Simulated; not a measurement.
BaHfO$_{3}$:
```
BaHfO3
1.0
    4.15809     0.00000     0.00000
    0.00000     4.15809     0.00000
    0.00000     0.00000     4.15809
Ba Hf O
1 1 3
Direct
  0.00000   0.00000   0.00000
  0.50000   0.50000   0.50000
  0.00000   0.50000   0.50000
  0.50000   0.50000   0.00000
  0.50000   0.00000   0.50000
```

Plane-wave PAW PBEsol gives a gap of 3.59 eV without spin–orbit coupling, maximum at R, minimum at Γ.

**Question.** What happens when spin–orbit coupling is switched on?

**Answer.** The gap decreases by 0.09 eV, to 3.50 eV; maximum at R, minimum at Γ.

**Question.** Give the electron effective mass with spin–orbit coupling, band 1 of 2 at the edge.

**Answer.** 0.77 along [100], 0.58 along [110], 0.48 along [111] (mₑ).

**Question.** Give the electron effective mass with spin–orbit coupling, band 2 of 2 at the edge.

**Answer.** 0.33 along [100], 0.38 along [110], 0.44 along [111] (mₑ).

Space group Pm-3m (cubic perovskite). The cell was relaxed with PBEsol under the symmetry of its start. No spin polarisation was allowed.

Potentials: the earlier of the program's two PAW sets. The files were generated under PBE; for other functionals the program regenerates the frozen cores, and for LDA and PBEsol the local potential too.
